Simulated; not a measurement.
Starting cell, ZrSe2 (CdI2 type):

```
CELL_PARAMETERS angstrom
      3.73512     0.00000     0.00000
     -1.86756     3.23471     0.00000
      0.00000     0.00000     6.03104
ATOMIC_POSITIONS crystal
  Zr 0.00000 0.00000 0.00000
  Se 0.33333 0.66667 0.26509
  Se 0.66667 0.33333 0.73491
```

Scan: atom 1 (Zr, nearest neighbour Se at 2.684 Å; its periodic images, 3.7 Å or more away, move with it) is displaced along Cartesian [111], direction (0.577, 0.577, 0.577) in Cartesian axes, by s. The other atoms stay.

These are PBE-D3(BJ) (plane waves to 420 eV, PAW, scalar-relativistic) values and carry that method's errors. k mesh 12×12×6 (Γ-centred), Fermi-Dirac smearing 0.05 eV. E stands for the smeared free energy. With partly filled bands, energies and forces of such displacements shift with the k mesh and the smearing. At this level the bands of ZrSe2 touch or barely overlap; measurements give the solid a gap. The PAW data are the program's earlier set. ZrSe2 is run without spin polarisation. ZrSe2 was relaxed with its symmetry unable to fall. The zero of ΔE is the undisplaced structure.

The scan covers s from -0.540 to 0.540 Å in 11 points.

Q: Is this a single well or a double well?

A: A single well with its minimum at or next to zero displacement.

Q: Is the energy the same for equal positive and negative displacements?

A: Even: the same for both signs. With its periodic images moving along, the atom's site symmetry in this cell is -3m..

Q: What is the energy change at s = 0.540 Å?

A: 1281 meV/cell.

Q: What force acts on the atom along the line at s = -0.540 Å?

A: 5.73 eV/Å.

(For displaced atoms, the force is minus the slope of the energy, and its curvature is a force constant, which sets phonon frequencies.)
